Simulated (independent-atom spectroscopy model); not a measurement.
X-ray reflectivity of InSb / WSe₂ / Bi₂Se₃ / PbS / GaN

Simulated: specular X-ray reflectivity by Parratt recursion with Névot-Croce roughness and Henke factors; no beam divergence or background; θ is the grazing angle of incidence, not 2θ. Photon energy 10000 eV; layers from the top.

| layer | density (g/cm³) | thickness (nm) | roughness of its top (nm) |
| --- | --- | --- | --- |
| InSb | 5.29 | 3.89 | 0.43 |
| WSe₂ | 9.02 | 19.9 | 0.66 |
| Bi₂Se₃ | 6.36 | 2.45 | 0.54 |
| PbS | 7.04 | 3.62 | 0.33 |
| GaN | 6.15 | substrate | 0.75 |

(θ (°), log₁₀ R): (0.080, -0.02), (0.110, -0.03), (0.140, -0.03), (0.170, -0.04), (0.200, -0.06), (0.230, -0.07), (0.260, -0.10), (0.290, -0.18), (0.320, -0.63), (0.350, -1.58), (0.380, -1.50), (0.410, -2.07), (0.440, -3.40), (0.470, -2.56), (0.500, -2.60), (0.530, -3.73), (0.560, -3.08), (0.590, -2.59), (0.620, -2.75), (0.650, -3.65), (0.680, -3.15), (0.710, -2.70), (0.740, -2.75), (0.770, -3.20), (0.800, -3.53), (0.830, -3.08), (0.860, -2.96), (0.890, -3.15), (0.920, -3.57), (0.950, -3.67), (0.980, -3.43), (1.010, -3.40), (1.040, -3.60), (1.070, -4.03), (1.100, -4.16), (1.130, -3.92), (1.160, -3.90), (1.190, -4.19), (1.220, -4.76), (1.250, -4.66), (1.280, -4.41), (1.310, -4.51), (1.340, -4.93), (1.370, -5.19), (1.400, -4.88), (1.430, -4.80), (1.460, -4.92), (1.490, -5.08), (1.520, -5.12), (1.550, -5.06), (1.580, -4.99), (1.610, -4.97), (1.640, -5.06), (1.670, -5.26), (1.700, -5.28), (1.730, -5.13), (1.760, -5.09), (1.790, -5.26), (1.820, -5.57), (1.850, -5.57)

The reflectivity stays below one half from 0.32° on. Away from its ends the grid shows 11 minima deeper than 0.02 in log₁₀ R, and log₁₀ R is -5.6 at 1.85°. Above the critical angle this step would barely resolve the fastest fringes.
